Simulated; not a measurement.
Input file for the program:

Input:
```yaml
crystal:
  lattice:
    - [-2.9291574995, 2.9291574995, 1.6073023537]
    - [2.9291574995, -2.9291574995, 1.6073023537]
    - [2.9291574995, 2.9291574995, -1.6073023537]
  atoms:
    - { symbol: Sn, position: [0.75, 0.25, 0.5] }
    - { symbol: Sn, position: [0.0, 0.0, 0.0] }
kpoints:
  mp_grid: { grid: [14, 14, 14] }
  band_path:
    path:
      - [[0.0, 0.0, 0.0], [0.0, 0.0, 0.5], [-0.5, 0.5, 0.5], [0.0, 0.0, 0.0], [0.3252748193, 0.3252748193, -0.3252748193]]  # Γ-X-M-Γ-Z
      - [[-0.3252748193, 0.6747251807, 0.3252748193], [-0.5, 0.5, 0.5]]  # Z_0-M
      - [[0.0, 0.0, 0.5], [0.25, 0.25, 0.25], [0.0, 0.5, 0.0], [0.0, 0.0, 0.0]]  # X-P-N-Γ
    npoints: 14
hamiltonian:
  xc: r2scan
  pseudopotentials: { kind: paw }
scf:
  n_extra_bands: 8
  convergence: { dr2_threshold: 0.0000000001 }
  occupations: { method: gaussian, width: 0.1 }
checkpoint: { write: metal.run }
output:
  forces: true
  stress: true
  eigenvalues: true
  cutoff_correction: 700 eV
  dos:
    e_range: [-15.0, 12.0]
    de: 0.05
    nscf_kmesh: { grid: [22, 22, 22] }
    projected: { site_lists: { cell: [Sn] } }
```

Output (shortened):

```
Pseudopotential: Sn, paw, valence charge 14
Functional definition: r2SCAN
Crystal: 2 atoms, lattice volume = 55.162 Å³
Basis set: ecut = 500 eV, 1389 PW (Γ), exchange–correlation on 144×144×144 points (64 copies of the dense FFT grid, shifted against one another)
Bands: 22, of which v1, the nominal top of the filled ones, is band 14 counted from 1 (13 counted from 0)
Symmetry: 16 space group operations
Space group: I41/amd (ITA 141), of the structure as read, at distance tolerance 3.8e-5 Å
k-points: 244 of 2744
SCF iter   1: F=—  HF=-12077.009588 eV  |F-HF|=—  |Δ(HF+E_count)|=         —  Δρ=5.26e-3  dr2=6.50e-3  dr2_τ=1.65e-3  ethr=1.77e-3  ⟨swp⟩=6.4  Hψ=27876  notcnv=0  defer=128
preconditioner: auto → Kerker (q_TF=auto, 2.437 Å⁻¹)
SCF iter   2: F=—  HF=-12077.028545 eV  |F-HF|=—  |Δ(HF+E_count)|=   1.90e-2  Δρ=2.86e-3  dr2=2.29e-3  dr2_τ=3.83e-5  ethr=2.32e-5  ⟨swp⟩=2.7  Hψ=11345  notcnv=0  defer=675
SCF iter   3: F=—  HF=-12077.029340 eV  |F-HF|=—  |Δ(HF+E_count)|=   7.95e-4  Δρ=6.40e-4  dr2=1.89e-4  dr2_τ=6.30e-6  ethr=8.16e-6  ⟨swp⟩=2.0  Hψ=5675  notcnv=0  defer=675
SCF iter   4: F=—  HF=-12077.029394 eV  |F-HF|=—  |Δ(HF+E_count)|=   5.38e-5  Δρ=1.85e-4  dr2=1.86e-5  dr2_τ=2.07e-7  ethr=6.74e-7  ⟨swp⟩=2.2  Hψ=8023  notcnv=0  defer=675
SCF iter   5: F=—  HF=-12077.029402 eV  |F-HF|=—  |Δ(HF+E_count)|=   8.28e-6  Δρ=6.20e-5  dr2=2.77e-6  dr2_τ=2.47e-8  ethr=6.63e-8  ⟨swp⟩=2.0  Hψ=5388  notcnv=0  defer=675
SCF iter   6: F=—  HF=-12077.029403 eV  |F-HF|=—  |Δ(HF+E_count)|=   1.07e-6  Δρ=1.12e-5  dr2=5.51e-8  dr2_τ=8.59e-10  ethr=9.88e-9  ⟨swp⟩=2.0  Hψ=5693  notcnv=0  defer=675
SCF iter   7: F=—  HF=-12077.029403 eV  |F-HF|=—  |Δ(HF+E_count)|=   6.13e-8  Δρ=2.81e-6  dr2=5.78e-9  dr2_τ=3.71e-11  ethr=1.97e-10  ⟨swp⟩=2.7  Hψ=7611  notcnv=0  defer=675
SCF iter   8: F=—  HF=-12077.029403 eV  |F-HF|=—  |Δ(HF+E_count)|=   2.31e-9  Δρ=5.27e-7  dr2=1.73e-10  dr2_τ=1.95e-12  ethr=2.06e-11  ⟨swp⟩=2.9  Hψ=8069  notcnv=0  defer=675
SCF iter   9: F=-12077.029403 eV  HF=-12077.029403 eV  |F-HF|=3.64e-12  |Δ(HF+E_count)|=  1.62e-10  Δρ=1.09e-7  dr2=7.28e-12  dr2_τ=8.56e-14  ethr=1.00e-12  ⟨swp⟩=9.1  Hψ=25795  notcnv=0
SCF 1 converged in 9 iterations: F = -12077.029403 eV  dr2 = 7.28e-12
NSCF: frozen V_eff on 115 k-points
NSCF: frozen V_eff on 834 k-points
SCF converged after 9 iterations
Free energy (F): -12077.029403 eV
Harris-Foulkes:  -12077.029403 eV  (|F-HF|=3.64e-12)
Internal energy: -12077.024228 eV  (E = F + TS)
E sigma→0 (E₀):  -12077.026816 eV
Entropy (-TS):   -0.005175 eV (-2.588 meV/atom)
Estimated correction to a cutoff of 700 eV: -0.000699 eV
Fermi energy:    10.416387 eV
--- Per-component energies (eV) ---
  E_band       = -188.611915
  E_kinetic    = 372.545264
  E_local      = -1723.206367  (includes V_loc(G=0)·N_el)
  E_nonlocal   = -65.635330
  E_hartree    = 1075.471122
  E_xc         = -749.223793
  E_vxc        = -208.805603  (∫ρ·V_xc dr)
  E_paw        = -8318.515646  (= ΣΔE_a)
  E_vpaw       = -727.724461  (= ΣTr[D̂ρ^β])
  E_aug_tail   = -0.000001  (compensation charges beyond the density's cutoff)
  E_vtau       = 13.272332  (kinetic-family band-sum trace: ∫τ·v_τ [+ j·A + Jᵃ·Aᵃ] dr)
  E_ewald      = -2669.930118
  E_core_change = 1.470640  (= ΣΔE_core)
  E_smearing   = -0.005175  (= −TS)
  E_closure    = 0.000000  (closes the sum)
  Σ components = -12077.029403   (vs F -12077.029403, Δ=0.00e0)
  [band-id]    e_kinetic+e_local+e_nonlocal+2·e_hartree+e_vxc+e_vpaw+e_augmentation_tail+e_vtau = -188.611922   (vs E_band -188.611915, Δ=-6.96e-6)
--- Forces (eV/Å), atoms counted from 1 ---
  atom   1  Sn     0.00000000     0.00000000     0.00000000
  atom   2  Sn     0.00000000     0.00000000     0.00000000
  max |Σ_I F_I| component: 3.47e-17 eV/Å
--- Stress (GPa, compression-positive) ---
        0.007485       0.000000       0.000000
        0.000000       0.007485       0.000000
        0.000000       0.000000      -0.000363
  P = ⅓ Tr σ = 0.0049 GPa (0.049 kbar)
--- Band table (eV; the first three rows and the last of 244) ---
  k-point 0: bands = ["-11.9663", "-11.8696", "-11.8346", "-11.8145", "-11.6692", "-11.6692", "-11.6587", "-11.6587", "-11.5651", "-11.4528", "-1.1101", "6.8086", "8.3441", "8.3441", "13.8332", "16.9623", "16.9623", "17.4391", "17.5215", "20.7475", "21.3463", "21.9208"]
  k-point 1: bands = ["-11.9619", "-11.8705", "-11.8309", "-11.8175", "-11.6714", "-11.6665", "-11.6573", "-11.6570", "-11.5677", "-11.4573", "-1.0621", "6.3257", "8.4012", "8.7437", "14.0479", "16.4070", "16.7048", "17.4579", "17.6195", "21.0132", "21.2171", "21.6151"]
  k-point 2: bands = ["-11.9492", "-11.8731", "-11.8260", "-11.8198", "-11.6781", "-11.6594", "-11.6538", "-11.6519", "-11.5754", "-11.4701", "-0.9180", "5.4420", "8.5718", "9.3908", "14.6780", "15.4979", "16.0737", "17.2947", "17.5805", "20.9738", "21.2407", "21.7077"]
  k-point 243: bands = ["-11.8854", "-11.8854", "-11.6896", "-11.6896", "-11.6795", "-11.6795", "-11.6662", "-11.6662", "-11.6540", "-11.6540", "2.6322", "2.6322", "5.4940", "5.4940", "15.5859", "15.5859", "20.3153", "20.3153", "23.8044", "23.8044", "24.0467", "24.0467"]
```

Cost: roughly 110 core-seconds on shared cores.

Space group I4_1/amd (β-Sn type). The cell was relaxed with r²SCAN under the symmetry of its start; of distortions, only those at the zone centre were tested. Scalar-relativistic: spin–orbit coupling is off unless named, which matters more the heavier the elements.

Potentials: the later of the program's two PAW sets.

The program is a plane-wave DFT code.
